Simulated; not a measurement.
Relaxed TiPbO3 (cubic perovskite):

```xyz
5
Lattice="3.9355 0.0000 0.0000 0.0000 3.9355 0.0000 0.0000 0.0000 3.9355" Properties=species:S:1:pos:R:3 pbc="T T T"
Pb     0.0000     0.0000     0.0000
Ti     1.9678     1.9678     1.9678
O      0.0000     1.9678     1.9678
O      1.9678     1.9678     0.0000
O      1.9678     0.0000     1.9678
```

In this cell atom 5 (O, nearest neighbour Ti at 1.968 Å; its periodic images, 3.9 Å or more away, move with it) is moved by u·(1.000, 0.000, 0.000) + v·(0.000, 0.000, 1.000); the rest is frozen.

Calculation: r2SCAN (plane waves to 500 eV, PAW, scalar-relativistic). k mesh 7×7×7 (Γ-centred), Fermi-Dirac smearing 0.05 eV. Energies are smeared free energies. Spin-orbit coupling is left out, though Pb is heavy. The PAW data are the program's earlier set. This is a high-temperature form of TiPbO3. TiPbO3 is run without spin polarisation. TiPbO3 was relaxed with its symmetry unable to fall. ΔE is measured from the undisplaced structure. Axes are in Å.

Question: Predict the ΔE (meV/cell) at all points of the grid u = -0.300, -0.150, 0.000, 0.150, 0.300 by v = -0.300, -0.150, 0.000, 0.150, 0.300.

Answer: ΔE (meV/cell), with u across and v down:

```tsv
v \ u	-0.300	-0.150	0.000	0.150	0.300
-0.300	363	216	171	216	363
-0.150	216	82	41	82	216
0.000	171	41	0	41	171
0.150	216	82	41	82	216
0.300	363	216	171	216	363
```

(For displaced atoms, the force is minus the slope of the energy, and its curvature is a force constant, which sets phonon frequencies.)
